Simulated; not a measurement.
Q: Band gap from PBE minus that from PBEsol (eV), each on its own relaxed cell (plane waves, PAW; no spin–orbit coupling, no Hubbard U), over 14 phases of the class «transition-metal oxides»: what sign and size do you expect?

A: Mean 0.03 eV, median 0.03 eV, mean absolute 0.06 eV; eight in ten lie between -0.04 and 0.12 eV, and 57 % are above zero.

Some cases that may be named, with their rank among the 14 from the lowest: SrZrO3, R3c (Sr on 6a, Zr on 6a, O on 18b) -0.02 eV (rank 4); SrTiO3, cubic perovskite -0.01 eV (rank 5); CaTiO3, R3c (Ca on 6a, Ti on 6a, O on 18b) 0.14 eV (rank 13); NiO, nearly rock salt 0.21 eV (rank 14).

The phases are those computed here (of each formula those with measured values and the lowest at some level), not a balanced benchmark, and neither functional is the truth. Pairs that end in unlike spin orders or unlike minima (c/a over 6 % apart, 30 % for weakly bound crystals), magnets with 4f shells, solids of gases and phases set aside for tests are left out.

1 of the phases carry moments, in the orders computed and without U.

Spin orders computed, not proven ground states: NiO, nearly rock salt with PBE antiferromagnetic; NiO, nearly rock salt with PBEsol antiferromagnetic. Typed or built starts, not in the databases checked: SrZrO3, R3c (Sr on 6a, Zr on 6a, O on 18b); CaTiO3, R3c (Ca on 6a, Ti on 6a, O on 18b). Began spin-polarised and lost the moments: CaTiO3, R3c (Ca on 6a, Ti on 6a, O on 18b) with PBE; CaTiO3, R3c (Ca on 6a, Ti on 6a, O on 18b) with PBEsol. Unstable at this level: SrTiO3, cubic perovskite with PBEsol. All cells were relaxed under the symmetry of their starts (and spin orders); stability against distortions was not tested throughout. Cells of antiferromagnets are given as chemical subcells. Named crystals with no word on spin ran without spin polarisation. No Hubbard U is applied. Spin–orbit coupling is left out wherever it is not named.

Potentials: the earlier of the program's two PAW sets. The files were generated under PBE; for other functionals the program regenerates the frozen cores, and for LDA and PBEsol the local potential too.

The program is a plane-wave DFT code.
